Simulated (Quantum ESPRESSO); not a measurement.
**Electric field gradients in TlF (changed cell)**

```
CELL_PARAMETERS angstrom
      3.68893     0.00000     0.00000
      0.00000     3.68893     0.00000
      0.00000     0.00000     6.22358
ATOMIC_POSITIONS crystal
  Tl 0.00000 0.50000 0.75060
  Tl 0.50000 0.00000 0.24940
  F  0.50000 0.00000 0.86423
  F  0.00000 0.50000 0.13577
```
The cell was made here from a computed Materials Project entry: Tl1 and its equivalents moved by 0.04 Å along (0.00, 0.00, 1.00), space group kept. The parent is TlF in P4/nmm; whether this form has been observed was not checked. Stability against distortions was not tested.

Principal values are ordered |Vxx| ≤ |Vyy| ≤ |Vzz|, η = (Vxx − Vyy)/Vzz, and C_Q = eQVzz/h is given by its size. Cores are frozen. Against all-electron runs on small test molecules, this scheme's |Vzz| missed by −6 to +4 % (−29 % in KF) on F. Tl had no test against all-electron runs. Spin–orbit coupling is left out, a limit on Tl. Static lattice: thermal averaging is not included.

### Question
What do the calculations give at each independent site (field gradients by the PAW reconstruction of the field gradient on a scalar-relativistic PBE ground state (a modified build of Quantum ESPRESSO, JTH datasets), 22.5 Ha, k-mesh 6×6×4 through Γ)?

### Answer
| site | site symmetry | Vzz (a.u.) | η_Q | ∣C_Q∣ (MHz) |
|---|---|---|---|---|
| Tl (atoms 1, 2) | 4mm | -1.471 | 0.00 | – |
| F (atoms 3, 4) | 4mm | 0.094 | 0.00 | – |
